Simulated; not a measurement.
RbGdSe2:
Space group R-3m, hexagonal axes (No. 166); a = b = 4.270 Å, c = 23.847 Å, α = β = 90.00°, γ = 120.00°

```json
[
 {"atom": "Rb", "site": "3a", "symmetry": "-3m", "x": "0.0000", "y": "0.0000", "z": "0.0000"},
 {"atom": "Gd", "site": "3b", "symmetry": "-3m", "x": "0.0000", "y": "0.0000", "z": "0.5000"},
 {"atom": "Se", "site": "6c", "symmetry": "3m", "x": "0.0000", "y": "0.0000", "z": "0.2325"}
]
```
(The calculation used a cell of 4 atoms; values per cell refer to that cell.)
The run is spin-polarised.

Relaxed at zero pressure with r²SCAN (plane waves, PAW).

Problem. The volume is raised by 9 % and shape and atoms relax at that volume. What pressure results, and how do the axes share the change?

Solution. -2.7 GPa; a 2.7 %, b 2.7 %, c 3.3 %; the energy rises by 26 meV/atom.

Problem. The gap sampled on the k-mesh is 2.05 eV before. And after?

Solution. 2.22 eV.

Problem. Give the new structure.

Solution. 
Space group R-3m, hexagonal axes (No. 166); a = b = 4.3851 Å, c = 24.6428 Å, α = β = 90.00°, γ = 120.00°

| atom | site | symmetry | x | y | z |
|---|---|---|---|---|---|
| Rb | 3a | -3m | 0.0000 | 0.0000 | 0.0000 |
| Gd | 3b | -3m | 0.0000 | 0.0000 | 0.5000 |
| Se | 6c | 3m | 0.0000 | 0.0000 | 0.2300 |

The phase is kept; no other phase was compared at this pressure.

The first step of the workflow began from a Materials Project structure, measured or hypothetical; the Crystallography Open Database files this formula in space group No. 166, but the cells were not matched. Whether it is the stable phase at ambient conditions was not checked. The cell was relaxed with r²SCAN under the symmetry of its start; its stability against distortions is not shown here. Magnetic state: ferromagnetic, chosen from 4 collinear starts compared on coarse meshes (ties went to the first, and starts can fall back to one state), not a proven ground state: two antiferromagnetic orders came out marginally lower in energy, near enough to count as ties, and their gaps on the coarse meshes were wider (2.37 eV against 2.10 eV). The gaps above hold for the ferromagnetic order only. The 4f shell is in the valence, and the state reached may lie above the lowest one. Other orbital occupations within this spin state were not tried. No Hubbard U is applied. Spin–orbit coupling is left out wherever it is not named.

Potentials: the later of the program's two PAW sets.
